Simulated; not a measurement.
Input:

Input:
```yaml
crystal:
  lattice:
    - [0.0, 5.7148, 5.7148]
    - [5.7148, 0.0, 5.7148]
    - [5.7148, 5.7148, 0.0]
  atoms:
    - { symbol: Mg, position: [0.70002, 0.70002, 0.29998] }
    - { symbol: Mg, position: [0.29998, 0.29998, 0.70002] }
    - { symbol: Mg, position: [0.29998, 0.70002, 0.70002] }
    - { symbol: Mg, position: [0.70002, 0.29998, 0.29998] }
    - { symbol: Mg, position: [0.70002, 0.29998, 0.70002] }
    - { symbol: Mg, position: [0.29998, 0.70002, 0.29998] }
    - { symbol: Ni, position: [0.33214, 0.00358, 0.33214] }
    - { symbol: Ni, position: [0.66786, 0.99642, 0.66786] }
    - { symbol: Ni, position: [0.66786, 0.66786, 0.66786] }
    - { symbol: Ni, position: [0.33214, 0.33214, 0.33214] }
    - { symbol: Ni, position: [0.00358, 0.33214, 0.33214] }
    - { symbol: Ni, position: [0.99642, 0.66786, 0.66786] }
    - { symbol: Ni, position: [0.66786, 0.66786, 0.99642] }
    - { symbol: Ni, position: [0.33214, 0.33214, 0.00358] }
    - { symbol: Ni, position: [0.11842, 0.64474, 0.11842] }
    - { symbol: Ni, position: [0.88158, 0.35526, 0.88158] }
    - { symbol: Ni, position: [0.88158, 0.88158, 0.88158] }
    - { symbol: Ni, position: [0.11842, 0.11842, 0.11842] }
    - { symbol: Ni, position: [0.64474, 0.11842, 0.11842] }
    - { symbol: Ni, position: [0.35526, 0.88158, 0.88158] }
    - { symbol: Ni, position: [0.88158, 0.88158, 0.35526] }
    - { symbol: Ni, position: [0.11842, 0.11842, 0.64474] }
    - { symbol: As, position: [0.0, 0.0, 0.0] }
    - { symbol: As, position: [0.0, 0.0, 0.5] }
    - { symbol: As, position: [0.5, 0.5, 0.0] }
    - { symbol: As, position: [0.5, 0.0, 0.0] }
    - { symbol: As, position: [0.0, 0.5, 0.5] }
    - { symbol: As, position: [0.0, 0.5, 0.0] }
    - { symbol: As, position: [0.5, 0.0, 0.5] }
kpoints:
  mp_grid: { grid: [6, 6, 6] }
hamiltonian:
  xc: r2scan
  pseudopotentials: { kind: paw }
scf:
  occupations: { method: gaussian, width: 0.05 }
relax:
  f_tol: 0.01
  max_steps: 60
  cell: { stress_tol: 0.015 }
output: { eigenvalues: true }
```

Output (shortened):

```
Pseudopotential: Mg, paw, valence charge 10
Pseudopotential: Ni, paw, valence charge 18
Pseudopotential: As, paw, valence charge 15
Functional definition: r2SCAN
Crystal: 29 atoms, lattice volume = 373.279 Å³
Basis set: ecut = 500 eV, 9409 PW (Γ), exchange–correlation on 240×240×240 points (64 copies of the dense FFT grid, shifted against one another)
Bands: 272, of which v1, the nominal top of the filled ones, is band 227 counted from 1 (226 counted from 0)
Symmetry: 48 space group operations
Space group: Fm-3m (ITA 225), of the structure as read, at distance tolerance 7.2e-5 Å
k-points: 16 of 216
SCF 1 converged in 14 iterations: F = -139145.139078 eV  dr2 = 3.38e-8
relax step   1: F+E_penalty+E_count = -139145.13907784 eV  Δ(F+E_penalty+E_count) = +0.000e0 eV  max|allowed force component| = 3.632e-2 eV/Å  Δτ_max = 0.0000 Å  P = +0.049 GPa  Ω = 373.279 Å³  (14 SCF iters, dr2 threshold 1.00e-7 eV, accepted)
Crystal: 29 atoms, lattice volume = 373.452 Å³
SCF 2 converged in 13 iterations: F = -139145.140169 eV  dr2 = 8.65e-9
relax step   2: F+E_penalty+E_count = -139145.14016903 eV  Δ(F+E_penalty+E_count) = -1.091e-3 eV  max|allowed force component| = 1.139e-2 eV/Å  Δτ_max = 0.0090 Å  P = +0.009 GPa  Ω = 373.452 Å³  energy of the carried Pulay correction = -1.414e-4 eV  (13 SCF …
Crystal: 29 atoms, lattice volume = 373.473 Å³
SCF 3 converged in 10 iterations: F = -139145.140271 eV  dr2 = 2.50e-9
relax step   3: F+E_penalty+E_count = -139145.14027086 eV  Δ(F+E_penalty+E_count) = -1.018e-4 eV  max|allowed force component| = 4.487e-3 eV/Å  Δτ_max = 0.0011 Å  P = +0.002 GPa  Ω = 373.473 Å³  energy of the carried Pulay correction = -1.579e-4 eV  (10 SCF …
Crystal: 29 atoms, lattice volume = 373.473 Å³
SCF 4 converged in 9 iterations: F = -139145.140509 eV  dr2 = 7.00e-12
relax step   4: F+E_penalty+E_count = -139145.14050898 eV  Δ(F+E_penalty+E_count) = -2.381e-4 eV  max|allowed force component| = 4.498e-3 eV/Å  Δτ_max = 0.0000 Å  P = +0.003 GPa  Ω = 373.473 Å³  stress off target by 2.73e-3 GPa  SCF on the basis re-selected …
SCF converged after 9 iterations
Free energy (F): -139145.140509 eV
Harris-Foulkes:  -139145.140509 eV  (|F-HF|=5.82e-11)
Internal energy: -139145.125615 eV  (E = F + TS)
E sigma→0 (E₀):  -139145.133062 eV
Entropy (-TS):   -0.014894 eV (-0.514 meV/atom)
Fermi energy:    15.660506 eV
--- Per-component energies (eV) ---
  E_band       = -8538.747619
  E_kinetic    = 5766.905250
  E_local      = -86085.351771  (includes V_loc(G=0)·N_el)
  E_nonlocal   = 6235.767503
  E_hartree    = 37980.859883
  E_xc         = -1952.433925
  E_vxc        = -2717.819835  (∫ρ·V_xc dr)
  E_paw        = -41127.505054  (= ΣΔE_a)
  E_vpaw       = -7888.510090  (= ΣTr[D̂ρ^β])
  E_aug_tail   = 0.003679  (compensation charges beyond the density's cutoff)
  E_vtau       = 188.538692  (kinetic-family band-sum trace: ∫τ·v_τ [+ j·A + Jᵃ·Aᵃ] dr)
  E_ewald      = -59948.210980
  E_core_change = -15.160201  (= ΣΔE_core)
  E_smearing   = -0.014894  (= −TS)
  E_closure    = 0.000000  (closes the sum)
  Σ components = -139145.140509   (vs F -139145.140509, Δ=0.00e0)
--- Forces (eV/Å), atoms counted from 1 ---
  atom   1  Mg     0.00000000     0.00000000    -0.00144082
  atom   2  Mg     0.00000000     0.00000000     0.00144082
  atom   3  Mg    -0.00144082     0.00000000     0.00000000
  atom   4  Mg     0.00144082     0.00000000     0.00000000
  atom   5  Mg     0.00000000    -0.00144082     0.00000000
  atom   6  Mg     0.00000000     0.00144082     0.00000000
  atom   7  Ni     0.00061371    -0.00061371     0.00061371
  atom   8  Ni    -0.00061371     0.00061371    -0.00061371
  atom   9  Ni     0.00061371     0.00061371     0.00061371
  atom  10  Ni    -0.00061371    -0.00061371    -0.00061371
  atom  11  Ni    -0.00061371     0.00061371     0.00061371
  atom  12  Ni     0.00061371    -0.00061371    -0.00061371
  atom  13  Ni    -0.00061371    -0.00061371     0.00061371
  atom  14  Ni     0.00061371     0.00061371    -0.00061371
  atom  15  Ni     0.00449756    -0.00449756     0.00449756
  atom  16  Ni    -0.00449756     0.00449756    -0.00449756
  atom  17  Ni     0.00449756     0.00449756     0.00449756
  atom  18  Ni    -0.00449756    -0.00449756    -0.00449756
  atom  19  Ni    -0.00449756     0.00449756     0.00449756
  atom  20  Ni     0.00449756    -0.00449756    -0.00449756
  atom  21  Ni    -0.00449756    -0.00449756     0.00449756
  atom  22  Ni     0.00449756     0.00449756    -0.00449756
  atom  23  As     0.00000000     0.00000000     0.00000000
  atom  24  As     0.00000000     0.00000000     0.00000000
  atom  25  As     0.00000000     0.00000000     0.00000000
  atom  26  As     0.00000000     0.00000000     0.00000000
  atom  27  As     0.00000000     0.00000000     0.00000000
  atom  28  As     0.00000000     0.00000000     0.00000000
  atom  29  As     0.00000000     0.00000000     0.00000000
  max |Σ_I F_I| component: 2.52e-17 eV/Å
--- Stress (GPa, compression-positive) ---
        0.002732       0.000000       0.000000
        0.000000       0.002732       0.000000
        0.000000       0.000000       0.002732
  P = ⅓ Tr σ = 0.0027 GPa (0.027 kbar)
--- Band table (eV; the first three rows and the last of 16) ---
  k-point 0: bands = ["-91.2592", "-91.2592", "-91.2542", "-91.2542", "-91.2542", "-91.2541", "-91.2541", "-91.2541", "-91.1493", "-91.1476", "-91.1476", "-91.1476", "-91.1457", "-91.1457", "-91.1457", "-91.1436", "-63.2787", "-63.2779", "-63.2779", …
  k-point 1: bands = ["-91.2592", "-91.2592", "-91.2542", "-91.2542", "-91.2542", "-91.2542", "-91.2542", "-91.2542", "-91.1493", "-91.1476", "-91.1476", "-91.1475", "-91.1457", "-91.1457", "-91.1456", "-91.1436", "-63.2787", "-63.2779", "-63.2779", …
  k-point 2: bands = ["-91.2592", "-91.2592", "-91.2542", "-91.2542", "-91.2542", "-91.2542", "-91.2542", "-91.2541", "-91.1494", "-91.1476", "-91.1476", "-91.1474", "-91.1457", "-91.1457", "-91.1455", "-91.1437", "-63.2787", "-63.2779", "-63.2779", …
  k-point 15: bands = ["-91.2592", "-91.2592", "-91.2542", "-91.2542", "-91.2542", "-91.2542", "-91.2542", "-91.2541", "-91.1495", "-91.1476", "-91.1475", "-91.1474", "-91.1457", "-91.1456", "-91.1455", "-91.1438", "-63.2787", "-63.2779", "-63.2779", …
--- Relaxed structure (3 steps of the walk, 3 accepted, 1 SCFs on fresh bases) ---
  F+E_penalty+E_count = -139145.14050898 eV   max|allowed force component| = 4.498e-3 eV/Å   (the final SCF, on the basis selected at the relaxed cell)
  cell:  # Å, volume = 373.4725 Å³
    - [0.0, 5.715789396891991, 5.715789396891991]
    - [5.715789396891991, 0.0, 5.715789396891991]
    - [5.715789396891991, 5.715789396891991, 0.0]
  atoms:
    - { symbol: Mg, position: [0.7008136619773532, 0.7008136619773532, 0.2991863380226468] }
    - { symbol: Mg, position: [0.2991863380226468, 0.2991863380226468, 0.7008136619773532] }
    - { symbol: Mg, position: [0.2991863380226468, 0.7008136619773532, 0.7008136619773531] }
    - { symbol: Mg, position: [0.7008136619773532, 0.2991863380226468, 0.2991863380226468] }
    - { symbol: Mg, position: [0.7008136619773532, 0.2991863380226468, 0.7008136619773531] }
    - { symbol: Mg, position: [0.2991863380226468, 0.7008136619773532, 0.2991863380226468] }
    - { symbol: Ni, position: [0.33211738941348545, 0.003647831759543585, 0.33211738941348545] }
    - { symbol: Ni, position: [0.6678826105865145, 0.9963521682404566, 0.6678826105865144] }
    - { symbol: Ni, position: [0.6678826105865145, 0.6678826105865145, 0.6678826105865145] }
    - { symbol: Ni, position: [0.33211738941348545, 0.33211738941348545, 0.33211738941348545] }
    - { symbol: Ni, position: [0.003647831759543585, 0.33211738941348545, 0.33211738941348545] }
    - { symbol: Ni, position: [0.9963521682404566, 0.6678826105865145, 0.6678826105865144] }
    - { symbol: Ni, position: [0.6678826105865145, 0.6678826105865145, 0.9963521682404566] }
    - { symbol: Ni, position: [0.33211738941348545, 0.33211738941348545, 0.003647831759543585] }
    - { symbol: Ni, position: [0.11830810971560113, 0.6450756708531967, 0.11830810971560118] }
    - { symbol: Ni, position: [0.8816918902843988, 0.3549243291468033, 0.8816918902843988] }
    - { symbol: Ni, position: [0.8816918902843988, 0.8816918902843988, 0.8816918902843988] }
    - { symbol: Ni, position: [0.11830810971560114, 0.11830810971560114, 0.11830810971560114] }
    - { symbol: Ni, position: [0.6450756708531967, 0.11830810971560113, 0.11830810971560118] }
    - { symbol: Ni, position: [0.3549243291468033, 0.8816918902843988, 0.8816918902843988] }
    - { symbol: Ni, position: [0.8816918902843988, 0.8816918902843988, 0.3549243291468033] }
    - { symbol: Ni, position: [0.11830810971560114, 0.11830810971560114, 0.6450756708531967] }
    - { symbol: As, position: [0.0, 0.0, 0.0] }
    - { symbol: As, position: [0.0, 0.0, 0.5] }
    - { symbol: As, position: [0.5, 0.5, 0.0] }
    - { symbol: As, position: [0.5, 0.0, 0.0] }
    - { symbol: As, position: [0.0, 0.5, 0.5] }
    - { symbol: As, position: [0.0, 0.5, 0.0] }
    - { symbol: As, position: [0.5, 0.0, 0.5] }
```

Cost: around 24 core-minutes (rough) on shared cores.

The workflow started from a Materials Project entry (that database holds measured and hypothetical structures alike); the Crystallography Open Database copy checked does not list it. Whether it is the stable phase at ambient conditions was not checked. Symmetry was held in the r²SCAN relaxation; its stability against distortions is not shown here. The run is not spin-polarised. Scalar-relativistic: spin–orbit coupling is off unless named, which matters more the heavier the elements.

Potentials: the later of the program's two PAW sets.

The program is a plane-wave DFT code.
